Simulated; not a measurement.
**Zone-centre modes in Ta₃Ru**

Computed with an electronic-structure code, DFT r2SCAN, scalar-relativistic, plane waves, PAW. Settings: plane waves to 500 eV, k-mesh 14×14×14 (Γ-centred), Gaussian smearing 0.15 eV. Spin–orbit coupling is left out, which can shift energies with elements as heavy as these. No spin polarisation.

Reference structure (relaxed at this level; it needn't be the usual structure):

```
Ta Ru
1.0
     0.00000    3.21452    3.21452
     3.21452    0.00000    3.21452
     3.21452    3.21452    0.00000
Ta Ru
3 1
Direct
  0.25000 0.25000 0.25000
  0.75000 0.75000 0.75000
  0.50000 0.50000 0.50000
  0.00000 0.00000 0.00000
```

Harmonic modes by finite displacements of 0.02 Å, without the LO–TO term.

Task: At this geometry, is the structure stable against these modes?

Result: Yes: no mode is imaginary beyond 10 cm⁻¹, and only the three translations lie near zero.

Task: List the wavenumbers in cm⁻¹.

Result: 0, 0, 0, 161, 161, 161, 186, 186, 186, 190, 190, 190.

Cost: 1 run of about 4.2 core-minutes, on Intel Xeon Platinum 8488C (Sapphire Rapids) (shared hosts).